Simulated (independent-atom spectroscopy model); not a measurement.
Calculated thin-foil intensities (RBEB ionisation, xraylib yields and rates) for an ideal detector. Only a fixed set of main lines is modelled (Kα, Kβ; from Sc Lℓ, Lη, Lα, Lβ1-4,6,15, Lγ1-3; from Gd Mα and Mβ, which are rough), and Siegbahn partners within 80 eV are merged at their weighted mean. Lines under 0.5 % are left out. Conditions: 120 keV beam, spectrum up to 10 keV.

Question: Every element of the compound shows at least one peak. Which elements are present, and in what ratio?

| energy (keV) | relative intensity |
| --- | --- |
| 0.884 | 5.6 |
| 0.907 | 2.0 |
| 1.012 | 100.0 |
| 1.035 | 38.9 |
| 1.107 | 5.2 |
| 2.905 | 3.7 |
| 3.112 | 1.1 |
| 3.286 | 99.5 |
| 3.487 | 38.9 |
| 3.559 | 10.1 |
| 3.608 | 0.74 |
| 3.714 | 10.9 |
| 3.922 | 4.4 |
| 4.160 | 1.9 |
| 4.453 | 3.6 |
| 4.929 | 1.1 |
| 5.031 | 90.2 |
| 5.489 | 39.6 |
| 5.497 | 5.9 |
| 5.593 | 9.0 |
| 5.660 | 0.82 |
| 5.851 | 14.8 |
| 6.327 | 6.6 |
| 6.610 | 3.5 |
| 8.631 | 84.5 |
| 9.572 | 11.6 |

In this model the signal per atom, relative to the largest, is 1.00 for the peak at 1.012, 0.995 for the peak at 3.286, 0.902 for the peak at 5.031.

Answer: PrZnIn. Assignments: 0.884 Zn Lℓ, 0.907 Zn Lη, 1.012 Zn Lα1,2, 1.035 Zn Lβ1, 1.107 Zn Lβ3,4, 2.905 In Lℓ, 3.112 In Lη, 3.286 In Lα1,2, 3.487 In Lβ1, 3.559 In Lβ3,4, 3.608 In Lβ6, 3.714 In Lβ2,15, 3.922 In Lγ1, 4.160 In Lγ2,3, 4.453 Pr Lℓ, 4.929 Pr Lη, 5.031 Pr Lα1,2, 5.489 Pr Lβ1, 5.497 Pr Lβ4, 5.593 Pr Lβ3, 5.660 Pr Lβ6, 5.851 Pr Lβ2,15, 6.327 Pr Lγ1, 6.610 Pr Lγ2,3, 8.631 Zn Kα1,2, 9.572 Zn Kβ1,3. Intensity over signal per atom gives Zn 100.0/1.00 ≈ 100, In 99.5/0.995 ≈ 100, Pr 90.2/0.902 ≈ 100, in the ratio 1 : 1 : 1.
